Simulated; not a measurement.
Unnamed-code input:

Unnamed-code input:
```yaml
crystal:
  lattice:
    - [0.0, 2.8382594264, 2.8382594264]
    - [2.8382594264, 0.0, 2.8382594264]
    - [2.8382594264, 2.8382594264, 0.0]
  atoms:
    - { symbol: Ge, position: [0.0, 0.0, 0.0] }
    - { symbol: Ge, position: [0.25, 0.25, 0.25] }
kpoints:
  mp_grid: { grid: [12, 12, 12] }
basis: { xc_grid: 2 }
hamiltonian:
  xc: pbesol
  pseudopotentials: { kind: paw }
scf:
  occupations: { method: gaussian, width: 0.05 }
relax:
  f_tol: 0.002
  max_steps: 60
  cell: { stress_tol: 0.008 }
output: { eigenvalues: true }
```

Output (shortened):

```
Relaxation: its limit of steps is 60 (relax.max_steps)
Pseudopotentials: kind: paw
Pseudopotential: Ge, paw, valence charge 14
Functional definition: PBEsol
Crystal: 2 atoms, lattice volume = 45.728 Å³
Basis set: ecut = 420 eV, 893 PW (Γ), exchange–correlation on 54×54×54 points (8 copies of the dense FFT grid, shifted against one another)
Bands: 18, of which v1, the nominal top of the filled ones, is band 14 counted from 1 (13 counted from 0)
Symmetry: 48 space group operations
Space group: Fd-3m (ITA 227), of the structure as read, at distance tolerance 3.6e-5 Å
k-points: 72 of 1728
PAW frozen core: Ge, regenerated for the run's functional, and the local potential with it
Initial wavefunctions: pseudopotential atomic-orbital guess
Eigensolver: davidson
Functional: x = pbesol(κ = 0.804, μ = 0.12345679012345678), c = pbesol(β = 0.046)
SCF iter   1: F=—  HF=-8506.994401 eV  |F-HF|=—  |Δ(HF+E_count)|=         —  Δρ=2.58e-3  dr2=3.72e-3  ethr=1.77e-3  ⟨swp⟩=6.0  Hψ=6146  notcnv=0
all-band conjugate gradients solve this SCF's bands
preconditioner: auto → none
SCF iter   2: F=—  HF=-8506.992957 eV  |F-HF|=—  |Δ(HF+E_count)|=   1.44e-3  Δρ=1.25e-3  dr2=5.84e-4  ethr=1.33e-5  ⟨swp⟩=2.1  Hψ=2197  notcnv=0
SCF iter   3: F=—  HF=-8506.993074 eV  |F-HF|=—  |Δ(HF+E_count)|=   1.17e-4  Δρ=2.45e-4  dr2=2.11e-5  ethr=2.09e-6  ⟨swp⟩=2.0  Hψ=2305  notcnv=0
SCF iter   4: F=—  HF=-8506.993070 eV  |F-HF|=—  |Δ(HF+E_count)|=   4.67e-6  Δρ=2.03e-4  dr2=9.82e-6  ethr=7.55e-8  ⟨swp⟩=2.0  Hψ=2307  notcnv=0
SCF iter   5: F=—  HF=-8506.993057 eV  |F-HF|=—  |Δ(HF+E_count)|=   1.28e-5  Δρ=2.47e-5  dr2=1.43e-7  ethr=3.51e-8  ⟨swp⟩=2.0  Hψ=2305  notcnv=0
SCF iter   6: F=-8506.993057 eV  HF=-8506.993057 eV  |F-HF|=2.79e-9  |Δ(HF+E_count)|=   1.03e-7  Δρ=2.33e-6  dr2=1.17e-9  ethr=3.57e-10  ⟨swp⟩=5.0  Hψ=5817  notcnv=0
SCF 1 converged in 6 iterations: F = -8506.993057 eV  dr2 = 1.17e-9
relax step   1: F+E_penalty+E_count = -8506.99305689 eV  Δ(F+E_penalty+E_count) = +0.000e0 eV  max|allowed force component| = 1.156e-18 eV/Å  Δτ_max = 0.0000 Å  P = -0.031 GPa  Ω = 45.728 Å³  (6 SCF iters, dr2 threshold 1.00e-7 eV, accepted)
density extrapolation: transplant  |δρ|_rms = 3.173e-2 e/Å³  SAD shift = 6.514e-4 e/Å³
Crystal: 2 atoms, lattice volume = 45.711 Å³
Initial density: handed on by an earlier stage of this run
Initial wavefunctions: those handed on with the density
iter 1 solved again at ethr=6.81e-10 eV; its pass at ethr=3.10e-3 eV (dr2=1.91e-7 eV) is discarded
SCF iter   1: F=—  HF=-8506.993065 eV  |F-HF|=—  |Δ(HF+E_count)|=         —  Δρ=1.78e-5  dr2=1.64e-7  ethr=6.81e-10  ⟨swp⟩=2.0  Hψ=7064  notcnv=0
preconditioner: auto → none
SCF iter   2: F=—  HF=-8506.993061 eV  |F-HF|=—  |Δ(HF+E_count)|=   3.74e-6  Δρ=7.73e-6  dr2=2.64e-8  ethr=5.85e-10  ⟨swp⟩=2.0  Hψ=1585  notcnv=0
SCF iter   3: F=-8506.993061 eV  HF=-8506.993061 eV  |F-HF|=1.55e-9  |Δ(HF+E_count)|=   2.63e-9  Δρ=2.12e-6  dr2=9.10e-10  ethr=8.83e-12  ⟨swp⟩=2.0  Hψ=4900  notcnv=0
SCF 2 converged in 3 iterations: F = -8506.993061 eV  dr2 = 9.10e-10
relax step   2: F+E_penalty+E_count = -8506.99306144 eV  Δ(F+E_penalty+E_count) = -4.552e-6 eV  max|allowed force component| = 5.551e-17 eV/Å  Δτ_max = 0.0000 Å  P = -0.005 GPa  Ω = 45.711 Å³  energy of the carried Pulay correction = +2.528e-6 eV  (3 SCF iters, dr2 threshold 2.47e-9 eV, accepted)
Crystal: 2 atoms, lattice volume = 45.711 Å³
Initial wavefunctions: pseudopotential atomic-orbital guess (no wavefunctions were taken with the density)
iter 1 solved again at ethr=2.30e-7 eV; its pass at ethr=3.10e-3 eV (dr2=6.45e-5 eV) is discarded
SCF iter   1: F=—  HF=-8506.993062 eV  |F-HF|=—  |Δ(HF+E_count)|=         —  Δρ=1.59e-6  dr2=4.42e-10  ethr=2.30e-7  ⟨swp⟩=2.5  Hψ=9015  notcnv=0
preconditioner: auto → none
SCF iter   2: F=—  HF=-8506.993059 eV  |F-HF|=—  |Δ(HF+E_count)|=   2.92e-6  Δρ=1.01e-6  dr2=2.28e-10  ethr=1.58e-12  ⟨swp⟩=3.0  Hψ=3308  notcnv=0
SCF iter   3: F=—  HF=-8506.993059 eV  |F-HF|=—  |Δ(HF+E_count)|=  8.37e-11  Δρ=6.31e-7  dr2=1.23e-10  ethr=8.13e-13 (applied; sched 1.00e-12)  ⟨swp⟩=2.0  Hψ=2305  notcnv=0
SCF iter   4: F=—  HF=-8506.993059 eV  |F-HF|=—  |Δ(HF+E_count)|=  1.33e-10  Δρ=1.25e-7  dr2=5.24e-12  ethr=4.41e-13 (applied; sched 1.00e-12)  ⟨swp⟩=2.0  Hψ=2305  notcnv=0
SCF iter   5: F=—  HF=-8506.993059 eV  |F-HF|=—  |Δ(HF+E_count)|=  5.46e-12  Δρ=4.38e-8  dr2=5.68e-13  ethr=1.87e-14 (applied; sched 1.00e-12)  ⟨swp⟩=2.0  Hψ=2281  notcnv=0
SCF iter   6: F=-8506.993059 eV  HF=-8506.993059 eV  |F-HF|=0.00e0  |Δ(HF+E_count)|=  1.82e-12  Δρ=1.02e-8  dr2=2.70e-14  ethr=1.00e-12  ⟨swp⟩=4.0  Hψ=4598  notcnv=0
SCF 3 converged in 6 iterations: F = -8506.993059 eV  dr2 = 2.70e-14
relax step   3: F+E_penalty+E_count = -8506.99305937 eV  Δ(F+E_penalty+E_count) = +2.069e-6 eV  max|allowed force component| = 3.701e-17 eV/Å  Δτ_max = 0.0000 Å  P = -0.005 GPa  Ω = 45.711 Å³  stress off target by 5.48e-3 GPa  SCF on the basis re-selected at this cell (its energy is not comparable with the rows above)  (6 SCF iters)
basis re-selected at this cell: Δ(F+E_penalty+E_count) = +2.069e-6 eV, ΔP =  0.000 GPa vs the last step
the relaxation is at rest under the 48 symmetry operations that the run kept from its start: a minimum is not shown …
SCF converged after 6 iterations
Stability not checked (too_few_readings)
Free energy (F): -8506.993059 eV
Harris-Foulkes:  -8506.993059 eV  (|F-HF|=0.00e0)
Internal energy: -8506.993006 eV  (E = F + TS)
E sigma→0 (E₀):  -8506.993033 eV
Entropy (-TS):   -0.000053 eV (-0.026 meV/atom)
Fermi energy:    8.328590 eV
--- Per-component energies (eV) ---
  E_band       = -305.515923
  E_kinetic    = 222.987769
  E_local      = -4957.887644  (includes V_loc(G=0)·N_el)
  E_nonlocal   = 840.249152
  E_hartree    = 2172.543534
  E_xc         = -149.890188
  E_vxc        = -129.402172  (∫ρ·V_xc dr)
  E_paw        = -3958.206382  (= ΣΔE_a)
  E_vpaw       = -626.550922  (= ΣTr[D̂ρ^β])
  E_aug_tail   = 0.000813  (compensation charges beyond the density's cutoff)
  E_ewald      = -2678.625933
  E_core_change = 1.835872  (= ΣΔE_core)
  E_smearing   = -0.000053  (= −TS)
  E_closure    = 0.000000  (closes the sum)
  Σ components = -8506.993059   (vs F -8506.993059, Δ=0.00e0)
  [band-id]    e_kinetic+e_local+e_nonlocal+2·e_hartree+e_vxc+e_vpaw+e_augmentation_tail = -305.515936   (vs E_band -305.515923, Δ=-1.26e-5)
--- Forces (eV/Å), atoms counted from 1 ---
  atom   1  Ge     0.00000000     0.00000000     0.00000000
  atom   2  Ge     0.00000000     0.00000000     0.00000000
  max |Σ_I F_I| component: 6.94e-18 eV/Å
--- Stress (GPa, compression-positive) ---
       -0.005482       0.000000       0.000000
        0.000000      -0.005482       0.000000
        0.000000       0.000000      -0.005482
  P = ⅓ Tr σ = -0.0055 GPa (-0.055 kbar)
  The stress holds the Pulay correction. Without it, at fixed plane waves, as pw.x and ABINIT print it: P = -0.0285 GPa
  The stress includes an estimate of the error left by incomplete SCF convergence (largest component 0.0000 GPa).
--- Band table (eV; the first three rows and the last of 72) ---
  k-point 0: bands = ["-16.4821", "-16.4821", "-16.4821", "-16.4466", "-16.4466", "-16.2400", "-16.2400", "-16.2400", "-16.2277", "-16.2277", "-4.4071", "8.2121", "8.3156", "8.3156", "8.3156", "10.8378", "10.8378", "10.8378"]
  k-point 1: bands = ["-16.4862", "-16.4862", "-16.4809", "-16.4409", "-16.4409", "-16.2469", "-16.2469", "-16.2413", "-16.2217", "-16.2217", "-4.3228", "6.7373", "8.1497", "8.1497", "9.1989", "11.0591", "11.0591", "11.2106"]
  k-point 2: bands = ["-16.4937", "-16.4937", "-16.4778", "-16.4296", "-16.4296", "-16.2571", "-16.2571", "-16.2450", "-16.2136", "-16.2136", "-4.0730", "5.1241", "7.7974", "7.7974", "9.1874", "11.5236", "11.5236", "12.3823"]
  k-point 71: bands = ["-16.5287", "-16.5287", "-16.3898", "-16.3898", "-16.3421", "-16.3421", "-16.3107", "-16.3107", "-16.1751", "-16.1751", "-0.4525", "-0.4525", "4.4240", "4.4240", "12.5585", "12.5585", "12.9421", "12.9421"]
  band table: 18 of 18 bands, residual norms ≤ 1.0e-3 eV
--- Relaxed structure (2 steps of the walk, 2 accepted, 1 SCFs on fresh bases) ---
  F+E_penalty+E_count = -8506.99305937 eV   max|allowed force component| = 3.701e-17 eV/Å   (the final SCF, on the basis selected at the relaxed cell)
to start a new deck from the relaxed geometry:
  cell:  # Å, volume = 45.7109 Å³
    - [0.0, 2.8378961584890225, 2.8378961584890225]
    - [2.8378961584890225, 0.0, 2.8378961584890225]
    - [2.8378961584890225, 2.8378961584890225, 0.0]
  atoms:
    - { symbol: Ge, position: [0.0, 0.0, 0.0] }
    - { symbol: Ge, position: [0.25, 0.25, 0.25] }
```

Cost: very roughly 19 core-seconds on shared cores.

The cell was relaxed with PBEsol under the symmetry of its start. Scalar-relativistic: spin–orbit coupling is off unless named, which matters more the heavier the elements.

Potentials: the later of the program's two PAW sets.

The unnamed code is a plane-wave DFT program.
